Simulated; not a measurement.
# MgZnS: competing structures

Computed with an electronic-structure code, DFT PBE, scalar-relativistic, plane waves, PAW. All cells share a 420 eV cutoff and Γ-centred k meshes spaced at most about 0.3 Å⁻¹ (about 0.25 or finer for metals, 2π included). No spin polarisation.

Energies over the elements count from the elements' standard structures at the same level, with no fitted energy shifts.

All energies are static (0 K, no zero-point motion). The comparison covers the computed candidates alone. For metals, differences of a few meV/atom aren't resolved. The reference form of S is held partly by dispersion forces, which this level lacks.

Invented guesses were relaxed alike, and ends that match in structure were merged. ΔE counts from the first row. Coordination counts S atoms around Mg and Zn (those within 1.25 times the shortest such distance or 1.15 times the sum of covalent radii, 1.27 where that leaves under three; the shortest distance is added where it exceeds 1.18 times the sum of covalent radii). The ends were matched against large subsets of the Crystallography Open Database and the Materials Project, so a missing match doesn't prove that a structure is unreported.

```tsv
#	reached from	type and space group	atoms	Å³/atom	coordination	ΔE (meV/atom)	gap on mesh (eV)	in databases
1	a relaxed cell, shaken at random and relaxed again	P-42_1m (No. 113)	12	17.9	Mg 5, Zn 1	0	0.00	no match
2	a relaxed cell, shaken at random and relaxed again	Pbcm (No. 57)	12	17.9	Mg 5, Zn 1	1	0.00	no match
3	GaReSi type (P4/nmm)	P4/nmm (No. 129)	6	18.0	Mg 5, Zn 1	22	0.00	no match
4	a cell proposed by chemical analogy	P4/nmm (No. 129)	6	19.0	Mg 5, Zn 4 from 3.5 Å	86	0.00	no match
5	GdSnGe type (Cmcm)	Cmcm (No. 63)	6	18.7	Mg 4, Zn 2	134	0.00	no match
6	TbAlGe type (Cmcm)	Cmcm (No. 63)	6	19.4	Mg 4, Zn 4 from 3.1 Å	167	0.00	no match
```

The first two are tied within the noise. The first: Space group P-42_1m (No. 113), tetragonal, a = 5.102 Å, c = 8.236 Å. Mg is surrounded by 5 S at 2.55–2.68 Å, 1 Zn at 3.07 Å, 2 Zn at 3.35 Å and 8 Mg at 3.59–3.72 Å; around Zn lie 1 S at 2.57 Å, 5 Zn at 2.66–2.69 Å and 1 Mg at 3.07 Å; S is surrounded by 5 Mg at 2.55–2.68 Å and 1 Zn at 2.57 Å. Its energy over the elements is −0.81 eV/atom. Whether it is stable depends on the other phases of the system, which aren't compared here. An observed structure of this formula, if there is one, may be missing.

```cif
data_structure
_symmetry_space_group_name_H-M 'P 1'
_symmetry_Int_Tables_number 1
_cell_length_a 5.1017
_cell_length_b 5.1017
_cell_length_c 8.2357
_cell_angle_alpha 90.000
_cell_angle_beta 90.000
_cell_angle_gamma 90.000
_cell_volume 214.36
loop_
_atom_site_label
_atom_site_type_symbol
_atom_site_fract_x
_atom_site_fract_y
_atom_site_fract_z
_atom_site_occupancy
Mg1 Mg 0.24912 0.74912 0.33550 1
Mg2 Mg 0.75088 0.25088 0.33550 1
Mg3 Mg 0.25088 0.24912 0.66450 1
Mg4 Mg 0.74912 0.75088 0.66450 1
Zn1 Zn 0.81596 0.68404 0.03272 1
Zn2 Zn 0.18404 0.31596 0.03272 1
Zn3 Zn 0.68404 0.18404 0.96728 1
Zn4 Zn 0.31596 0.81596 0.96728 1
S1 S 0.25102 0.24898 0.33965 1
S2 S 0.74898 0.75102 0.33965 1
S3 S 0.24898 0.74898 0.66035 1
S4 S 0.75102 0.25102 0.66035 1
```

The second: Space group Pbcm (No. 57), orthorhombic, a = 8.273 Å, b = 5.105 Å, c = 5.077 Å. Mg has 5 S at 2.54–2.67 Å, 2 Zn at 3.10–3.23 Å, 8 Mg at 3.60–3.71 Å and 2 Zn at 3.63 Å; Zn has 1 S at 2.60 Å, 2 Zn at 2.61 Å, 4 Zn at 2.81–2.93 Å and 2 Mg at 3.10–3.23 Å; S is surrounded by 5 Mg at 2.54–2.67 Å and 1 Zn at 2.60 Å. Counting S atoms around Mg and Zn, the first and the second both have Mg 5, Zn 1. Cells relaxed within their symmetry can be saddle points.

```
Mg Zn S
1.0
     8.27277    0.00000    0.00000
     0.00000    5.10466    0.00000
     0.00000    0.00000    5.07686
Mg Zn S
4 4 4
Cartesian
  1.3438 5.1046 1.2692
  1.3438 2.5524 3.8076
  6.9290 0.0001 3.8076
  6.9290 2.5522 1.2692
  3.8754 3.0955 1.2692
  3.8754 4.5615 3.8076
  4.3974 2.0092 3.8076
  4.3974 0.5432 1.2692
  1.3288 0.0034 3.8076
  1.3288 2.5489 1.2692
  6.9440 5.1013 1.2692
  6.9440 2.5557 3.8076
```
